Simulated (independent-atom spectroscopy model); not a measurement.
# X-ray reflectivity of SiC / Si

Calculated: specular X-ray reflectivity by Parratt recursion with Névot-Croce roughness and Henke factors; no beam divergence or background; θ is the grazing angle of incidence, not 2θ. Photon energy 8047.8 eV; layers from the top.

| layer | density (g/cm³) | thickness (nm) | roughness of its top (nm) |
| --- | --- | --- | --- |
| SiC | 3.08 | 3.24 | 1 |
| Si | 2.33 | substrate | 0.81 |

```
θ (°)  log₁₀ R
  0.1    -0.01
 0.15    -0.01
  0.2    -0.03
 0.25    -0.77
  0.3    -1.27
 0.35    -1.60
  0.4    -1.87
 0.45    -2.10
  0.5    -2.31
 0.55    -2.50
  0.6    -2.69
 0.65    -2.88
  0.7    -3.06
 0.75    -3.25
  0.8    -3.44
 0.85    -3.64
  0.9    -3.85
 0.95    -4.06
    1    -4.28
 1.05    -4.52
  1.1    -4.76
 1.15    -5.03
  1.2    -5.30
 1.25    -5.59
  1.3    -5.89
 1.35    -6.17
  1.4    -6.41
 1.45    -6.56
  1.5    -6.64
 1.55    -6.69
  1.6    -6.74
 1.65    -6.80
  1.7    -6.87
 1.75    -6.97
  1.8    -7.08
 1.85    -7.20
  1.9    -7.35
 1.95    -7.50
    2    -7.67
 2.05    -7.86
  2.1    -8.05
 2.15    -8.26
  2.2    -8.48
 2.25    -8.72
  2.3    -8.97
```

The reflectivity stays below one half from 0.25° on. Away from its ends the grid shows no minima deeper than 0.02 in log₁₀ R, and log₁₀ R is -9.0 at 2.3°.
